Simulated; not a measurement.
InI (space group Cmcm)

```
CELL_PARAMETERS angstrom
      2.43901    -6.44160     0.00000
      2.43901     6.44160     0.00000
      0.00000     0.00000     4.81725
ATOMIC_POSITIONS crystal
  In 0.39661 0.60339 0.75000
  In 0.60339 0.39661 0.25000
  I  0.14677 0.85323 0.75000
  I  0.85323 0.14677 0.25000
```

Scan: atom 2 (In, nearest neighbour I at 3.219 Å; its periodic images, 4.8 Å or more away, move with it) is displaced towards the nearest neighbour, direction (0.000, -1.000, 0.000) in Cartesian axes, by s. The other atoms stay.

Computed with r2SCAN (plane waves to 500 eV, PAW, scalar-relativistic). k mesh 6×6×6 (Γ-centred), Fermi-Dirac smearing 0.05 eV. Energies are smeared free energies. InI was relaxed with its symmetry unable to fall. Spin-orbit coupling is left out, though I is heavy. The zero of ΔE is the undisplaced structure.

```
s (Å)   ΔE (meV/cell)
------  -------------
-0.970            480
-0.776       withheld
-0.582            156
-0.388             73
-0.194             21
0.000               0
0.194              33
0.388             177
0.582             544
0.776            1338
0.970            2929
```

Task: Fit a polynomial form (powers 2, 3, 4) to the given rows and predict ΔE at s = -0.776.

Result: Least squares on the 10 given rows: ΔE = (492.9)·s² + (1305)·s³ + (1389)·s⁴, in meV/cell with s in Å; root-mean-square residual 43.4 meV/cell. At -0.776 the fit gives 191 meV/cell; the calculation gives 286 meV/cell, so the interpolation is off by -95 (-33.2 %). The quadratic term alone would give 297 meV/cell.

(A displaced cell: forces are minus the slopes of the energy, force constants its curvatures, and phonons follow from these.)
